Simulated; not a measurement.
Input for the program (plane-wave DFT, PAW):

```yaml
crystal:
  lattice:
    - [2.217323009, 1.2801720362, 7.3711629444]
    - [-2.217323009, 1.2801720362, 7.3711629444]
    - [0.0, -2.5603440723, 7.3711629444]
  atoms:
    - { symbol: K, position: [0.7499788798, 0.7499788798, 0.7499788798] }
    - { symbol: K, position: [0.2500211202, 0.2500211202, 0.2500211202] }
    - { symbol: Br, position: [0.5, 0.5, 0.5] }
    - { symbol: Cl, position: [0.0, 0.0, 0.0] }
basis:
  ecutwfc: 420
kpoints:
  mp_grid: { grid: [6, 6, 6] }
hamiltonian:
  xc: pbesol
scf:
  occupations: { method: gaussian, width: 0.02 }
output:
  forces: true
  stress: true
  eigenvalues: true
  populations: true
```

It can be run as
```bash
dft run input.yaml --threads 1 --pin off --backend cpu --events-out ev --progress --plain --runs-dir out  # memory cap (--max-ram) not shown
```

Method: DFT PBEsol, scalar-relativistic, plane waves, PAW.

Abridged output:

```
Pseudopotentials: kind: paw
Pseudopotential: K, paw, valence charge 9, recommended cutoff 420 eV (normal)
Pseudopotential: Br, paw, valence charge 7, recommended cutoff 420 eV (normal)
Pseudopotential: Cl, paw, valence charge 7, recommended cutoff 420 eV (normal)
Functional definition: PBEsol
Crystal: 4 atoms, lattice volume = 125.541 Å³
Basis set: ecut = 420 eV, 2449 PW (Γ), FFT grids on a1−a3, a2−a3, a3, exchange–correlation on 60×60×108 points (8 copies of the dense FFT grid, shifted against one another)
Bands: 20, of which v1, the nominal top of the filled ones, is band 16 counted from 1 (15 counted from 0)
Symmetry: 12 space group operations
Space group: R-3m (ITA 166), of the structure as read, at distance tolerance 5.0e-5 Å
k-points: 32 of 216
Initial density: superposition of atomic densities (neutral atoms: chi_scale 0, normalization atom), corrected by the library's trained network
Initial wavefunctions: pseudopotential atomic-orbital guess
Functional: x = pbesol(κ = 0.804, μ = 0.12345679), c = pbesol(β = 0.046)
SCF iter   1: F=—  HF=-6836.677580 eV  |F-HF|=—  |Δ(HF+E_count)|=         —  Δρ=2.88e-3  dr2=1.36e-2  ethr=1.77e-3  ⟨swp⟩=9.3  Hψ=3981  notcnv=0
SCF iter   2: F=—  HF=-6836.672240 eV  |F-HF|=—  |Δ(HF+E_count)|=   5.34e-3  Δρ=1.15e-3  dr2=1.91e-3  ethr=4.26e-5  ⟨swp⟩=2.2  Hψ=1401  notcnv=0
SCF iter   3: F=—  HF=-6836.671859 eV  |F-HF|=—  |Δ(HF+E_count)|=   3.81e-4  Δρ=3.24e-4  dr2=1.10e-4  ethr=5.96e-6  ⟨swp⟩=2.7  Hψ=1113  notcnv=0
SCF iter   4: F=—  HF=-6836.671894 eV  |F-HF|=—  |Δ(HF+E_count)|=   3.51e-5  Δρ=6.80e-5  dr2=1.03e-5  ethr=3.45e-7  ⟨swp⟩=2.3  Hψ=1108  notcnv=0
SCF iter   5: F=—  HF=-6836.671898 eV  |F-HF|=—  |Δ(HF+E_count)|=   3.94e-6  Δρ=2.23e-5  dr2=7.12e-7  ethr=3.21e-8  ⟨swp⟩=2.0  Hψ=1056  notcnv=0
SCF iter   6: F=-6836.671900 eV  HF=-6836.671900 eV  |F-HF|=6.86e-8  |Δ(HF+E_count)|=   1.47e-6  Δρ=4.40e-6  dr2=2.78e-8  ethr=3.13e-10  ⟨swp⟩=7.1  Hψ=3180  notcnv=0
SCF 1 converged in 6 iterations: F = -6836.671900 eV  dr2 = 2.78e-8
SCF converged after 6 iterations
Free energy (F): -6836.671900 eV
Harris-Foulkes:  -6836.671900 eV  (|F-HF|=6.86e-8)
Internal energy: -6836.671900 eV  (E = F + TS)
E sigma→0 (E₀):  -6836.671900 eV
Fermi energy:    3.787192 eV
--- Per-component energies (eV) ---
  E_band       = -250.097949
  E_kinetic    = 804.660957
  E_local      = -1621.131211  (includes V_loc(G=0)·N_el)
  E_nonlocal   = 126.708134
  E_hartree    = 531.176070
  E_xc         = -636.354933
  E_vxc        = -554.985889  (∫ρ·V_xc dr)
  E_paw        = -4368.223921  (= ΣΔE_a)
  E_vpaw       = -67.701289  (= ΣTr[D̂ρ^β])
  E_aug_tail   = 0.000088  (compensation charges beyond the density's cutoff)
  E_ewald      = -1673.893558
  E_core_change = 0.386473  (= ΣΔE_core)
  E_smearing   =  0.000000  (= −TS)
--- Forces (eV/Å), atoms counted from 1 ---
  atom   1  K      0.00000000     0.00000000    -0.31641906
  atom   2  K      0.00000000     0.00000000     0.31641906
  atom   3  Br     0.00000000     0.00000000     0.00000000
  atom   4  Cl     0.00000000     0.00000000     0.00000000
--- Stress (GPa, compression-positive) ---
        0.947203       0.000000       0.000000
        0.000000       0.947203       0.000000
        0.000000       0.000000       0.751786
  P = ⅓ Tr σ = 0.8821 GPa (8.821 kbar)
--- Band table (eV; the first three rows and the last of 32) ---
  k-point 0: bands = ["-25.8498", "-25.8390", "-11.1668", "-10.9079", "-9.4003", "-9.4003", "-9.3935", "-9.3930", "-9.3930", "-9.1020", "0.0693", "0.9628", "0.9628", "1.3205", "1.3965", "1.3965", "6.1778", "8.3615", "9.1929", "9.2841"]
  k-point 1: bands = ["-25.8470", "-25.8378", "-11.1190", "-10.9378", "-9.4395", "-9.4081", "-9.4010", "-9.3984", "-9.3282", "-9.1664", "0.2271", "0.8726", "0.9580", "1.0133", "1.2409", "1.3222", "6.8116", "8.5849", "8.8967", "9.5192"]
  k-point 2: bands = ["-25.8411", "-25.8359", "-11.0725", "-10.9286", "-9.5031", "-9.4234", "-9.4173", "-9.4129", "-9.2859", "-9.2359", "0.4767", "0.4978", "0.7277", "0.9503", "1.0574", "1.1801", "7.9748", "8.2887", "8.7413", "9.7395"]
  k-point 31: bands = ["-25.8448", "-25.8440", "-11.1222", "-10.9677", "-9.3971", "-9.3971", "-9.3962", "-9.3962", "-9.2647", "-9.2173", "0.5982", "0.6270", "1.0646", "1.0646", "1.2786", "1.2786", "7.3694", "7.6065", "8.8610", "9.2600"]
--- Löwdin populations: 4 sites ---
  site symbol q [e]
     0      K      8.2710
     1      K      8.2710
     2     Br      7.6381
     3     Cl      7.7005
  spilling = 0.003734 (of n_electrons = 32.000000)
```

Self-consistency was reached.

The PBEsol single point behind this (4 atoms in its input) needed 2.8 s of wall time on one thread (processor not recorded). The program was a development build.
